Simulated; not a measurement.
A run. Input:

Input:
```yaml
crystal:
  lattice:
    - [1.6337188855, 0.9432280383, 8.3211705964]
    - [-1.6337188855, 0.9432280383, 8.3211705964]
    - [0.0, -1.8864560767, 8.3211705964]
  atoms:
    - { symbol: In, position: [0.0, 0.0, 0.0] }
    - { symbol: In, position: [0.777834632, 0.777834632, 0.777834632] }
    - { symbol: In, position: [0.222165368, 0.222165368, 0.222165368] }
kpoints:
  mp_grid: { grid: [14, 14, 14] }
  band_path:
    path:
      - [[0.0, 0.0, 0.0], [0.5, 0.5, 0.5], [0.8247674275, 0.1752325725, 0.5]]  # Γ-T-H_2
      - [[0.5, -0.1752325725, 0.1752325725], [0.5, 0.0, 0.0], [0.0, 0.0, 0.0], [0.3376162862, -0.3376162862, 0.0]]  # H_0-L-Γ-S_0
      - [[0.6623837138, 0.0, 0.3376162862], [0.5, 0.0, 0.5], [0.0, 0.0, 0.0]]  # S_2-F-Γ
    npoints: 16
basis: { xc_grid: 2 }
hamiltonian:
  xc: pbesol
  pseudopotentials: { kind: paw }
scf:
  n_extra_bands: 8
  convergence: { dr2_threshold: 0.0000000001 }
  occupations: { method: gaussian, width: 0.1 }
checkpoint: { write: metal.run }
output:
  forces: true
  stress: true
  eigenvalues: true
  cutoff_correction: 700 eV
  dos:
    e_range: [-15.0, 12.0]
    de: 0.05
    nscf_kmesh: { grid: [22, 22, 22] }
    projected: { site_lists: { cell: [In] } }
```

Output (shortened):

```
basis.fft_grid_basis auto: the FFT boxes are laid along the combinations [[1, 0, -1], [0, 1, -1], [0, 0, 1]] of the cell's own vectors, 3.267, 3.267 and 8.532 …
Pseudopotential: In, paw, valence charge 13
Functional definition: PBEsol
Crystal: 3 atoms, lattice volume = 76.936 Å³
Basis set: ecut = 420 eV, 1527 PW (Γ), FFT grids on a1−a3, a2−a3, a3, exchange–correlation on 48×48×120 points (8 copies of the dense FFT grid, shifted against one another)
Bands: 28, of which v1, the nominal top of the filled ones, is band 20 counted from 1 (19 counted from 0)
Symmetry: 12 space group operations
Space group: R-3m (ITA 166), of the structure as read, at distance tolerance 4.3e-5 Å
k-points: 288 of 2744
SCF iter   1: F=—  HF=-16576.216438 eV  |F-HF|=—  |Δ(HF+E_count)|=         —  Δρ=3.02e-3  dr2=7.08e-3  ethr=1.77e-3  ⟨swp⟩=7.1  Hψ=37998  notcnv=0  defer=49
preconditioner: auto → Kerker (q_TF=auto, 2.436 Å⁻¹)
SCF iter   2: F=—  HF=-16576.209931 eV  |F-HF|=—  |Δ(HF+E_count)|=   6.51e-3  Δρ=1.44e-3  dr2=2.02e-3  ethr=1.82e-5  ⟨swp⟩=2.2  Hψ=15608  notcnv=0  defer=62
SCF iter   3: F=—  HF=-16576.209152 eV  |F-HF|=—  |Δ(HF+E_count)|=   7.79e-4  Δρ=4.88e-4  dr2=1.30e-4  ethr=5.19e-6  ⟨swp⟩=2.0  Hψ=12944  notcnv=0  defer=62
SCF iter   4: F=—  HF=-16576.209157 eV  |F-HF|=—  |Δ(HF+E_count)|=   5.32e-6  Δρ=3.78e-4  dr2=9.82e-5  ethr=3.33e-7  ⟨swp⟩=2.0  Hψ=13020  notcnv=0  defer=62
SCF iter   5: F=—  HF=-16576.209117 eV  |F-HF|=—  |Δ(HF+E_count)|=   4.04e-5  Δρ=1.12e-4  dr2=9.17e-6  ethr=2.52e-7  ⟨swp⟩=2.1  Hψ=11732  notcnv=0  defer=62
SCF iter   6: F=—  HF=-16576.209112 eV  |F-HF|=—  |Δ(HF+E_count)|=   5.38e-6  Δρ=1.08e-5  dr2=1.34e-7  ethr=2.35e-8  ⟨swp⟩=2.0  Hψ=11767  notcnv=0  defer=62
SCF iter   7: F=—  HF=-16576.209113 eV  |F-HF|=—  |Δ(HF+E_count)|=   1.17e-6  Δρ=1.82e-6  dr2=5.47e-9  ethr=3.43e-10  ⟨swp⟩=2.0  Hψ=12905  notcnv=0  defer=62
SCF iter   8: F=—  HF=-16576.209113 eV  |F-HF|=—  |Δ(HF+E_count)|=  7.17e-10  Δρ=4.33e-7  dr2=3.22e-10  ethr=1.40e-11  ⟨swp⟩=2.5  Hψ=12910  notcnv=0  defer=62
SCF iter   9: F=-16576.209113 eV  HF=-16576.209113 eV  |F-HF|=3.27e-11  |Δ(HF+E_count)|=  6.91e-11  Δρ=2.20e-7  dr2=3.07e-11  ethr=1.00e-12  ⟨swp⟩=8.3  Hψ=35175  notcnv=0
SCF 1 converged in 9 iterations: F = -16576.209113 eV  dr2 = 3.07e-11
NSCF: frozen V_eff on 115 k-points
NSCF: frozen V_eff on 1024 k-points
SCF converged after 9 iterations
Free energy (F): -16576.209113 eV
Harris-Foulkes:  -16576.209113 eV  (|F-HF|=3.27e-11)
Internal energy: -16576.202292 eV  (E = F + TS)
E sigma→0 (E₀):  -16576.205702 eV
Entropy (-TS):   -0.006821 eV (-2.274 meV/atom)
Estimated correction to a cutoff of 700 eV: -0.003705 eV
Fermi energy:    10.400927 eV
--- Per-component energies (eV) ---
  E_band       = -64.331201
  E_kinetic    = 725.487571
  E_local      = -3192.395686  (includes V_loc(G=0)·N_el)
  E_nonlocal   = 1102.131773
  E_hartree    = 1248.933620
  E_xc         = -642.739627
  E_vxc        = -302.001953  (∫ρ·V_xc dr)
  E_paw        = -12243.977299  (= ΣΔE_a)
  E_vpaw       = -895.420516  (= ΣTr[D̂ρ^β])
  E_aug_tail   = 0.000075  (compensation charges beyond the density's cutoff)
  E_ewald      = -3574.350427
  E_core_change = 0.707707  (= ΣΔE_core)
  E_smearing   = -0.006821  (= −TS)
  E_closure    = 0.000000  (closes the sum)
  Σ components = -16576.209113   (vs F -16576.209113, Δ=0.00e0)
  [band-id]    e_kinetic+e_local+e_nonlocal+2·e_hartree+e_vxc+e_vpaw+e_augmentation_tail = -64.331496   (vs E_band -64.331201, Δ=-2.95e-4)
--- Forces (eV/Å), atoms counted from 1 ---
  atom   1  In     0.00000000     0.00000000     0.00000000
  atom   2  In     0.00000000     0.00000000    -0.00015366
  atom   3  In     0.00000000     0.00000000     0.00015366
  max |Σ_I F_I| component: 0.0 eV/Å
--- Stress (GPa, compression-positive) ---
        0.002165       0.000000       0.000000
        0.000000       0.002165       0.000000
        0.000000       0.000000      -0.000773
  P = ⅓ Tr σ = 0.0012 GPa (0.012 kbar)
--- Band table (eV; the first three rows and the last of 288) ---
  k-point 0: bands = ["-4.2741", "-4.2664", "-4.2382", "-4.2018", "-4.2018", "-4.1822", "-4.1822", "-4.1699", "-4.1699", "-4.0440", "-4.0440", "-3.9177", "-3.9177", "-3.9127", "-3.9127", "0.6655", "3.0620", "3.0672", "10.4505", "10.4536", "19.7902", …
  k-point 1: bands = ["-4.2663", "-4.2610", "-4.2322", "-4.2052", "-4.1860", "-4.1806", "-4.1699", "-4.1657", "-4.1547", "-4.0521", "-4.0492", "-3.9352", "-3.9181", "-3.9181", "-3.9121", "0.7702", "3.0556", "3.2852", "10.3299", "10.7765", "18.2623", …
  k-point 2: bands = ["-4.2743", "-4.2574", "-4.2168", "-4.1959", "-4.1818", "-4.1518", "-4.1439", "-4.1195", "-4.1135", "-4.0729", "-4.0588", "-3.9675", "-3.9407", "-3.9190", "-3.9110", "1.0866", "3.2590", "3.7164", "10.4123", "11.2932", "15.9702", …
  k-point 287: bands = ["-4.2891", "-4.2476", "-4.2404", "-4.1968", "-4.1968", "-4.1892", "-4.1892", "-4.1714", "-4.1714", "-4.0024", "-4.0024", "-3.9919", "-3.9919", "-3.8765", "-3.8765", "1.2564", "1.2587", "5.6002", "6.7616", "15.6145", "15.6294", …
```

Cost: very roughly 2.2 core-minutes on shared cores.

The workflow started from a Materials Project entry (that database holds measured and hypothetical structures alike); the Crystallography Open Database copy checked does not list it. It is not the phase usual at ambient conditions (space group No. 139). The PBEsol relaxation kept the symmetry of its start; its stability against distortions is not shown here. Spin–orbit coupling is left out wherever it is not named.

Potentials: the later of the program's two PAW sets.

The program is a plane-wave DFT code.
